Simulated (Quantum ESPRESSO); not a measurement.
Field gradients of K2TeBr6 from PBE PAW (JTH datasets; density from pw.x of a modified build of Quantum ESPRESSO, gradients reconstructed from it by a script), 20 Ha, k-mesh 3×3×2 through Γ:

```
K2Br6Te
1.0
    7.45601     0.00000     0.00000
    0.00000     7.45601     0.00000
    0.00000     0.00000    11.14077
K Te Br
4 2 12
Direct
  0.00000   0.50000   0.25000
  0.00000   0.50000   0.75000
  0.50000   0.00000   0.25000
  0.50000   0.00000   0.75000
  0.50000   0.50000   0.50000
  0.00000   0.00000   0.00000
  0.19289   0.30413   0.50000
  0.80711   0.69587   0.50000
  0.69587   0.19289   0.50000
  0.30413   0.80711   0.50000
  0.69289   0.19587   0.00000
  0.30711   0.80413   0.00000
  0.19587   0.30711   0.00000
  0.80413   0.69289   0.00000
  0.00000   0.00000   0.24458
  0.00000   0.00000   0.75542
  0.50000   0.50000   0.25542
  0.50000   0.50000   0.74458
```
The cell comes from the Materials Project (a computed structure). It is K2TeBr6 in P4/mnc; whether this form has been observed was not checked. Stability against distortions was not tested. Forces on the atoms reach 0.12 eV/Å at this level.

Vzz is the sum of three terms, each taken along its main axis: the smooth valence density, the ions (nucleus and frozen core) with the augmentation charges of all other spheres, and the all-electron minus smooth density in the atom's own sphere. The split hangs on the datasets.  Cores are frozen. Against all-electron runs on small test molecules, this scheme's |Vzz| missed by +10 % on K, −5 % on Br. Te had no test against all-electron runs. Spin–orbit coupling is left out, a limit on Te.

| site | smooth valence density | ions and other spheres | own sphere | Vzz (a.u.) |
|---|---|---|---|---|
| K (atoms 1, 2, 3, 4) | 0.040 | -0.032 | ___ | ___ |
| Te (atoms 5, 6) | 0.006 | -0.005 | ___ | ___ |
| Br1 (atoms 7, 8, 9, 10, 11, 12, …) | 0.028 | 0.070 | ___ | ___ |
| Br2 (atoms 15, 16, 17, 18) | 0.022 | 0.074 | ___ | ___ |

**Question.** Complete the blanks.

**Answer.** 
- K (atoms 1, 2, 3, 4), own sphere: 0.103
- K (atoms 1, 2, 3, 4), Vzz (a.u.): 0.110
- Te (atoms 5, 6), own sphere: 0.157
- Te (atoms 5, 6), Vzz (a.u.): 0.158
- Br1 (atoms 7, 8, 9, 10, 11, 12, …), own sphere: 3.637
- Br1 (atoms 7, 8, 9, 10, 11, 12, …), Vzz (a.u.): 3.735
- Br2 (atoms 15, 16, 17, 18), own sphere: 3.520
- Br2 (atoms 15, 16, 17, 18), Vzz (a.u.): 3.616
